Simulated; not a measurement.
With the unnamed program at the PBE level (PAW), ZrO2 in the monoclinic phase (P2_1/c; Zr on 4e, O on 4e, O on 4e) relaxes to a = 5.189 Å, b = 5.242 Å, c = 5.379 Å, β = 99.7°. Against the elements it lies at -3.40 eV/atom, with no fitted shifts.

The Kohn–Sham gap is 3.66 eV (indirect). Gap from PBE with spin–orbit coupling: 3.66 eV.

The cell was relaxed with PBE under the symmetry of its start. No spin polarisation was allowed. The references are the lowest solids computed at this level, not always the standard phases (solids in place of the gases). Scalar-relativistic: spin–orbit coupling is off unless named, which matters more the heavier the elements.

Potentials: the earlier of the program's two PAW sets.
